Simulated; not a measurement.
Data:

HfO₂:
```yaml
crystal:
  lattice:
    - [5.04641, 0.00000, 0.00000]
    - [0.00000, 9.98273, 0.00000]
    - [0.00000, 0.00000, 5.21867]
  atoms:
    - { symbol: Hf, position: [0.75422, 0.11530, 0.46431] }
    - { symbol: Hf, position: [0.24578, 0.88470, 0.53569] }
    - { symbol: Hf, position: [0.74578, 0.88470, 0.96431] }
    - { symbol: Hf, position: [0.25422, 0.11530, 0.03569] }
    - { symbol: Hf, position: [0.25422, 0.38470, 0.53569] }
    - { symbol: Hf, position: [0.74578, 0.61530, 0.46431] }
    - { symbol: Hf, position: [0.24578, 0.61530, 0.03569] }
    - { symbol: Hf, position: [0.75422, 0.38470, 0.96431] }
    - { symbol: O, position: [0.99747, 0.47678, 0.26159] }
    - { symbol: O, position: [0.00253, 0.52322, 0.73841] }
    - { symbol: O, position: [0.50253, 0.52322, 0.76159] }
    - { symbol: O, position: [0.49747, 0.47678, 0.23841] }
    - { symbol: O, position: [0.49747, 0.02322, 0.73841] }
    - { symbol: O, position: [0.50253, 0.97678, 0.26159] }
    - { symbol: O, position: [0.00253, 0.97678, 0.23841] }
    - { symbol: O, position: [0.99747, 0.02322, 0.76159] }
    - { symbol: O, position: [0.62779, 0.29035, 0.62493] }
    - { symbol: O, position: [0.37221, 0.70965, 0.37507] }
    - { symbol: O, position: [0.87221, 0.70965, 0.12493] }
    - { symbol: O, position: [0.12779, 0.29035, 0.87507] }
    - { symbol: O, position: [0.12779, 0.20965, 0.37507] }
    - { symbol: O, position: [0.87221, 0.79035, 0.62493] }
    - { symbol: O, position: [0.37221, 0.79035, 0.87507] }
    - { symbol: O, position: [0.62779, 0.20965, 0.12493] }
```

This is the PBEsol-relaxed structure. x, y and z are the axes in which the lattice vectors are written.

### Question
All from plane-wave PAW PBEsol, unless another level is named. Estimate the Debye temperature from the elastic constants.

### Answer
496 K.

### Question
What about the elastic constants (relaxed ions, GPa)?

### Answer
C11 = 387, C22 = 373, C33 = 450, C12 = 134, C13 = 140, C23 = 172, C44 = 135, C55 = 104, C66 = 99.6.

Space group Pbca. The first step of the workflow began from a Materials Project structure, measured or hypothetical; the Crystallography Open Database files this formula in space group No. 61, but the cells were not matched. It is not the phase usual at ambient conditions (space group No. 14, 29). The PBEsol relaxation kept the symmetry of its start; its stability against distortions is not shown here. The run is not spin-polarised. Scalar-relativistic: spin–orbit coupling is off unless named, which matters more the heavier the elements.

Potentials: the earlier of the program's two PAW sets. The files were generated under PBE; for other functionals the program regenerates the frozen cores, and for LDA and PBEsol the local potential too.
